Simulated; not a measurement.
Y: stiffness from a series of strains

```
CELL_PARAMETERS angstrom
3.65150 0.00000 0.00000
-1.82575 3.16229 0.00000
0.00000 0.00000 5.74740
ATOMIC_POSITIONS crystal
Y 0.33333 0.66667 0.25000
Y 0.66667 0.33333 0.75000
```

Atom numbers follow the list: Y1, Y2.

The conventional cell has a = 3.651 Å, b = 3.651 Å, c = 5.747 Å, α = 90.00°, β = 90.00°, γ = 120.00°. Around Y (atom 1) lie 12 Y at 3.56 to 3.65 Å.

The geometry is COD entry 1539818, unchecked; take it as a test cell.

Theory: DFT, LDA, all-electron LAPW, scalar-relativistic.

The runs use a Γ-centred 12×12×7 k mesh, Fermi–Dirac smearing of 0.08 eV, basis error target 0.25 meV/atom, no spin polarisation.

The strain is applied along the Cartesian axes of the cell as listed (γ is the engineering shear, twice εxy = εyz = εzx). Fractional coordinates are held (clamped ions).

σ is the change of stress from the unstrained cell, whose pressure is -3.91 GPa (positive in compression); in σ tension is positive, so slopes are stress–strain coefficients at that pressure. In a metal the k mesh adds noise.

Only quantities that a quadratic follows smoothly over the whole series are listed; rougher ones are left out.

| γ | σxy (GPa) | σyz (GPa) |
| --- | --- | --- |
| -0.0200 | -0.53 | -0.45 |
| 0.0000 | 0.00 | 0.00 |
| 0.0100 | 0.27 | 0.22 |
| 0.0200 | 0.53 | 0.45 |

(1) Fit the series and read off the stiffness at zero strain.

(2) One run, at γ = -0.0100, is withheld. Predict its row.

Results:

(1) Least-squares fits y = p0 + p1 x + p2 x² to the rows give σxy (GPa): p1 = 26.5, p2 = -4.5; σyz (GPa): p1 = 22.5, p2 = 4.5.

(2) The fits give -0.26, -0.23; the run gave -0.27, -0.22.

Timing: 5 timed runs behind this (inputs of 2 atoms) took 24 to 52 s of wall time each (median 52 s), on one thread of Arm Neoverse V2 or Intel Xeon 6975P-C (Granite Rapids). Launch command: `dft run input.yaml --threads 1 --pin off --max-ram 3072MiB --backend cpu --events-out ev --progress --plain --runs-dir out`. The hosts were shared, and the program was a development build.
